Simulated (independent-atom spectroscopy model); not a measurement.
Calculated for a thin film: kinematic factor at the mean atomic weight, Rutherford cross section in the laboratory frame with L'Ecuyer screening, area = atoms × cross section. Energy loss, isotope splitting and nuclear resonances are left out, resolution is ideal, and atoms about as light as the ion give no peak. Conditions: 0.2 MeV ¹H ions, scattering angle 150°.

**Question.** Which composition gives this spectrum?

| energy (keV) | relative intensity |
| --- | --- |
| 158.1 | 10.2 |
| 185.8 | 21.0 |
| 193.9 | 100.0 |

In this model the signal per atom, relative to the largest, is 0.0255 for the peak at 158.1, 0.210 for the peak at 185.8, 1.00 for the peak at 193.9.

A. VSb₂O₅
B. V₂Sb₂O₃
C. V₂Sb₃O₄
D. VSbO₄

**Answer.** D. Assignments: 158.1 O, 185.8 V, 193.9 Sb. Intensity over signal per atom gives O 10.2/0.0255 ≈ 400, V 21.0/0.210 ≈ 100, Sb 100.0/1.00 ≈ 100, in the ratio 4 : 1 : 1.
